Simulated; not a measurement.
Input:

GaAs:
```
CELL_PARAMETERS angstrom
      0.00000     2.80139     2.80139
      2.80139     0.00000     2.80139
      2.80139     2.80139     0.00000
ATOMIC_POSITIONS crystal
  As 0.75000 0.75000 0.75000
  Ga 0.00000 0.00000 0.00000
```

This is the LDA-relaxed structure.

Problem. All from LDA in a plane-wave PAW code, unless another level is named. Give the Born charges (a third of the trace).

Solution. As -2.06, Ga +2.06 e.

Problem. What about the electronic dielectric constant ε∞ (DFPT)?

Solution. 14.0.

Problem. And the static dielectric constant ε0 (ions relaxed, cell fixed)?

Solution. 15.8.

Space group F-43m (zinc blende). The cell was relaxed with LDA under the symmetry of its start; phonons on a q-mesh show no instability. Spin–orbit coupling is left out wherever it is not named.

Potentials: the later of the program's two PAW sets.
